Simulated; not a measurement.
## LiBr, a known structure type with other elements, at an estimated volume

```yaml
crystal:
  lattice:
    - [0.00000, 2.67306, 2.67306]
    - [2.67306, 0.00000, 2.67306]
    - [2.67306, 2.67306, 0.00000]
  atoms:
    - { symbol: Li, position: [0.00000, 0.00000, 0.00000] }
    - { symbol: Br, position: [0.50000, 0.50000, 0.50000] }
```

The numbers come from plane-wave PAW DFT: PBE, no spin polarisation, 420 eV, 8×8×8 Γ-centred k points, fermi-dirac occupations (width 0.1 eV). Nothing was relaxed.

(1) Is there a gap, and of what kind?

(2) Describe some of the short contacts.

(3) Is it stable against the elements?

(4) Are the atoms at rest?

Origin: a known structure type with other elements, at an estimated volume, so it need not be a known compound.

## Answers

(1) The gap is 5.33 eV, indirect (the least direct gap found is 5.34 eV). A semilocal functional usually gives too small a gap.

(2) Li–Br at 2.67 Å: least valence density 0.08 e/Å³ and ELF 0.02 there, a closed-shell (ionic or weak) contact. Both are smooth PAW fields, read partly inside the augmentation spheres.

(3) -1.53 eV an atom against the elements' usual phases (free molecules for gases, crystals otherwise, with no correction for O₂ or N₂), so it is bound against them; other compounds may still compete. Relaxing would lower it.

(4) The forces vanish by the symmetry of the sites.

Time and hardware: the run behind this (2 atoms in its input, 3 SCF iterations) took 10 s of wall time on one thread (processor not recorded). The program was a development build.
